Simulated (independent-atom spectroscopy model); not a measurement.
## Angle-resolved photoemission from 0.32 nm WO₃ on GaN

Calculated: angle-resolved photoelectron peak ratio of a uniform film on a substrate, with effective attenuation lengths from TPP-2M inelastic mean free paths (nominal band gaps) corrected for elastic scattering by the single-scattering albedo, Dirac-Hartree-Slater cross sections, magic-angle geometry in the dipole approximation. Angles are from the surface normal. Film WO₃ (7.13 g/cm³) on GaN (6.15 g/cm³), photon energy 1486.7 eV, peaks W 4d5/2 (film) and Ga 2p3/2 (substrate).

Attenuation lengths: 1.77 nm for the film peak in the film, 0.730 nm for the substrate peak in the film and 0.707 nm in the substrate.

The ratio is R = R∞·[1 − exp(−d/(L_f cos θ))]/exp(−d/(L_s cos θ)), with L_f and L_s the first two lengths and R∞ = 0.4728 the ratio of the bulk signals, which holds the third.

```
emission angle (°)  film/substrate ratio
                 0                 0.122
                10                 0.124
                20                 0.132
                30                 0.148
                40                 0.177
                45                 0.199
                50                 0.230
                55                 0.275
```
